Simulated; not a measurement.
The following input was run with an electronic-structure code.

```yaml
crystal:
  lattice:
    - [1.9866604853, -5.0713666198, 0.0]
    - [1.9866604853, 5.0713666198, 0.0]
    - [0.0, 0.0, 3.846912602]
  atoms:
    - { symbol: Sc, position: [0.8603340472, 0.1396659528, 0.75] }
    - { symbol: Sc, position: [0.1396659528, 0.8603340472, 0.25] }
    - { symbol: Ga, position: [0.5810204372, 0.4189795628, 0.75] }
    - { symbol: Ga, position: [0.4189795628, 0.5810204372, 0.25] }
basis:
  ecutwfc: 420
kpoints:
  mp_grid: { grid: [12, 12, 12] }
  band_path:
    path:
      - [[0.0, 0.0, 0.0], [-0.5, 0.5, 0.0], [-0.28836519, 0.71163481, 0.0]]
      - [[0.28836519, 0.28836519, 0.0], [0.0, 0.0, 0.0], [0.0, 0.0, 0.5], [0.28836519, 0.28836519, 0.5]]
      - [[-0.28836519, 0.71163481, 0.5], [-0.5, 0.5, 0.5], [-0.5, 0.5, 0.0]]
      - [[0.0, 0.0, 0.0], [0.0, 0.5, 0.0], [0.0, 0.5, 0.5], [0.0, 0.0, 0.5], [-0.5, 0.5, 0.5]]
    npoints: 14
hamiltonian:
  xc: pbesol
scf:
  occupations: { method: gaussian, width: 0.1 }
  n_extra_bands: 10
output:
  forces: true
  stress: true
  eigenvalues: true
  populations: true
  dos: { projected: true, de: 0.02, nscf_kmesh: { grid: [18, 18, 18] } }
  bader: true
  write_density: true
  write_potential: true
  elf: true
  volumetric_format: npy
```

Launched with
```bash
dft run input.yaml --threads 1 --pin off --max-ram 2560MiB --backend cpu --events-out ev --progress --plain --runs-dir out
```

All numbers below come from an electronic-structure code, DFT PBEsol, scalar-relativistic, plane waves, PAW.

From the run's log, abridged:

```
scf.n_extra_bands = 10 over 24 filled bands (N_el = 48.0): the run solves 34 bands
Pseudopotentials: kind: paw
Pseudopotential: Sc, paw, valence charge 11, recommended cutoff 420 eV (normal)
Pseudopotential: Ga, paw, valence charge 13, recommended cutoff 420 eV (normal)
Functional definition: PBEsol
Crystal: 4 atoms, lattice volume = 77.516 Å³
Basis set: ecut = 420 eV, 1527 PW (Γ), exchange–correlation on 80×80×54 points (8 copies of the dense FFT grid, shifted against one another)
Bands: 34, of which v1, the nominal top of the filled ones, is band 24 counted from 1 (23 counted from 0)
Symmetry: 8 space group operations
Space group: Cmcm (ITA 63), of the structure as read, at distance tolerance 4.3e-5 Å
k-points: 301 of 1728
Initial density: superposition of atomic densities (neutral atoms: chi_scale 0, normalization atom), corrected by the library's trained network
Initial wavefunctions: pseudopotential atomic-orbital guess
Functional: x = pbesol(κ = 0.804, μ = 0.12345679), c = pbesol(β = 0.046)
SCF iter   1: F=—  HF=-11711.728976 eV  |F-HF|=—  |Δ(HF+E_count)|=         —  Δρ=4.76e-3  dr2=2.25e-2  ethr=1.77e-3  ⟨swp⟩=5.7  Hψ=37904  notcnv=0  defer=3
SCF iter   2: F=—  HF=-11711.724966 eV  |F-HF|=—  |Δ(HF+E_count)|=   4.01e-3  Δρ=2.37e-3  dr2=8.43e-3  ethr=4.68e-5  ⟨swp⟩=1.7  Hψ=16031  notcnv=0  defer=42
SCF iter   3: F=—  HF=-11711.723634 eV  |F-HF|=—  |Δ(HF+E_count)|=   1.33e-3  Δρ=8.85e-4  dr2=6.95e-4  ethr=1.76e-5  ⟨swp⟩=2.8  Hψ=15683  notcnv=0  defer=42
SCF iter   4: F=—  HF=-11711.723206 eV  |F-HF|=—  |Δ(HF+E_count)|=   4.27e-4  Δρ=3.24e-4  dr2=1.32e-4  ethr=1.45e-6  ⟨swp⟩=2.0  Hψ=14180  notcnv=0  defer=42
SCF iter   5: F=—  HF=-11711.723178 eV  |F-HF|=—  |Δ(HF+E_count)|=   2.83e-5  Δρ=6.54e-5  dr2=5.98e-6  ethr=2.75e-7  ⟨swp⟩=2.0  Hψ=11092  notcnv=0  defer=42
SCF iter   6: F=—  HF=-11711.723174 eV  |F-HF|=—  |Δ(HF+E_count)|=   3.62e-6  Δρ=1.58e-5  dr2=1.59e-7  ethr=1.25e-8  ⟨swp⟩=2.3  Hψ=12733  notcnv=0  defer=42
SCF iter   7: F=-11711.723174 eV  HF=-11711.723174 eV  |F-HF|=1.36e-9  |Δ(HF+E_count)|=   5.72e-9  Δρ=2.80e-6  dr2=7.65e-9  ethr=2.08e-10  ⟨swp⟩=9.5  Hψ=53735  notcnv=0
SCF 1 converged in 7 iterations: F = -11711.723174 eV  dr2 = 7.65e-9
SCF converged after 7 iterations
Free energy (F): -11711.723174 eV
Harris-Foulkes:  -11711.723174 eV  (|F-HF|=1.36e-9)
Internal energy: -11711.704520 eV  (E = F + TS)
E sigma→0 (E₀):  -11711.713847 eV
Entropy (-TS):   -0.018654 eV (-4.664 meV/atom)
Fermi energy:    10.384007 eV
--- Per-component energies (eV) ---
  E_band       = -349.460839
  E_kinetic    = 756.740083
  E_local      = -5343.583465  (includes V_loc(G=0)·N_el)
  E_nonlocal   = 1011.275141
  E_hartree    = 2322.194612
  E_xc         = -347.861305
  E_vxc        = -378.523608  (∫ρ·V_xc dr)
  E_paw        = -5754.470223  (= ΣΔE_a)
  E_vpaw       = -1039.759036  (= ΣTr[D̂ρ^β])
  E_aug_tail   = -0.000227  (compensation charges beyond the density's cutoff)
  E_ewald      = -4357.983142
  E_core_change = 1.984006  (= ΣΔE_core)
  E_smearing   = -0.018654  (= −TS)
--- Forces (eV/Å), atoms counted from 1 ---
  atom   1  Sc     0.00000000     0.00027295     0.00000000
  atom   2  Sc     0.00000000    -0.00027295     0.00000000
  atom   3  Ga     0.00000000     0.00078499     0.00000000
  atom   4  Ga     0.00000000    -0.00078499     0.00000000
--- Stress (GPa, compression-positive) ---
        0.000718       0.000000       0.000000
        0.000000      -0.001628       0.000000
        0.000000       0.000000      -0.003543
  P = ⅓ Tr σ = -0.0015 GPa (-0.015 kbar)
--- Band table (eV; the first three rows and the last of 301) ---
  k-point 0: bands = ["-38.7761", "-38.7508", "-17.5833", "-17.5048", "-17.4884", "-17.4748", "-17.4291", "-17.4121", "-3.9614", "-3.8753", "-3.7965", "-3.7791", "-3.7010", "-3.6035", "-3.5850", "-3.5700", "-3.5424", "-3.4417", "1.2807", "6.0160", "8.5244", "10.0248", "10.1590", "10.6738", "11.1644", "11.7662", "11.9986", "12.5019", "12.8306", "12.9198", "13.5766", "15.0651", "15.2023", "15.6131"]
  k-point 1: bands = ["-38.7755", "-38.7510", "-17.5805", "-17.5041", "-17.4902", "-17.4752", "-17.4315", "-17.4166", "-3.9599", "-3.8651", "-3.7955", "-3.7782", "-3.7062", "-3.5987", "-3.5844", "-3.5695", "-3.5477", "-3.4463", "1.3548", "6.0437", "8.5756", "9.6262", "9.9941", "10.9074", "11.1266", "11.6043", "12.0151", "12.5616", "12.8757", "12.9325", "13.6136", "15.0459", "15.4215", "15.6415"]
  k-point 2: bands = ["-38.7738", "-38.7518", "-17.5720", "-17.5020", "-17.4949", "-17.4761", "-17.4384", "-17.4290", "-3.9532", "-3.8379", "-3.7938", "-3.7758", "-3.7182", "-3.5881", "-3.5827", "-3.5681", "-3.5631", "-3.4589", "1.5760", "6.0822", "8.7235", "8.7955", "9.9209", "10.9887", "11.0092", "11.2402", "12.1329", "12.7184", "12.9671", "12.9790", "13.7218", "14.9890", "15.5256", "15.7295"]
  k-point 300: bands = ["-38.7609", "-38.7609", "-17.5741", "-17.5741", "-17.4868", "-17.4868", "-17.4263", "-17.4263", "-3.8500", "-3.8500", "-3.7613", "-3.7613", "-3.6745", "-3.6745", "-3.5692", "-3.5692", "-3.5426", "-3.5426", "4.2828", "4.2828", "7.2210", "7.2210", "10.4575", "10.4575", "11.0524", "11.0524", "12.2992", "12.2992", "13.0765", "13.0765", "13.6932", "13.6932", "17.1153", "17.1153"]
--- Löwdin populations: 4 sites ---
  site symbol q [e]
     0     Sc     10.1620
     1     Sc     10.1620
     2     Ga     13.7819
     3     Ga     13.7819
  spilling = 0.002340 (of n_electrons = 48.000000)
--- Bader charges: 4 sites ---
  site symbol charge [e]  shift [e]
     0     Sc      1.3541     0.0002
     1     Sc      1.3541     0.0002
     2     Ga     -1.3541     0.0002
     3     Ga     -1.3541     0.0002
  estimated error of the sums over rays = 6.8e-4 e
```

The run converged.

It took 2.3 min on 1 thread of Arm Neoverse V2 (shared host), peak memory 1.4 GiB.